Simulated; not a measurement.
BeS (zinc blende, F-43m) under volume change, LDA (plane waves, PAW), scaled uniformly.

| V (Å³/atom) | E − E(relaxed) (meV/atom) | P (GPa) | gap on the k-mesh (eV) |
|---|---|---|---|
| 12.549 | 41.2 | 11.49 | 2.59 |
| 12.963 | 17.4 | 7.09 | 2.68 |
| 13.377 | ___ | ___ | ___ |
| 13.790 | 0.0 | -0.01 | 2.83 |
| 14.204 | ___ | ___ | ___ |
| 14.618 | 14.5 | -5.34 | 2.95 |
| 15.031 | 31.1 | -7.48 | 3.00 |

### Question
Fill in the missing entries.

### Answer

- 13.377, E − E(relaxed) (meV/atom): 4.1
- 13.377, P (GPa): 3.28
- 13.377, gap on the k-mesh (eV): 2.75
- 14.204, E − E(relaxed) (meV/atom): 3.8
- 14.204, P (GPa): -2.86
- 14.204, gap on the k-mesh (eV): 2.89

### Question
What does a third-order Birch–Murnaghan fit give for V₀, B₀ and B′?

### Answer
V₀ = 13.79 Å³/atom, B₀ = 102 GPa, B′ = 3.8.

### Question
How does the gap respond to pressure near equilibrium?

### Answer
dE_g/d ln V ≈ 2.3 eV, so dE_g/dP = −(dE_g/d ln V)/B₀ ≈ -22 meV/GPa (for the gap sampled on this mesh).

The cell was relaxed with LDA under the symmetry of its start.

Potentials: the earlier of the program's two PAW sets. The files were generated under PBE; for other functionals the program regenerates the frozen cores, and for LDA and PBEsol the local potential too.
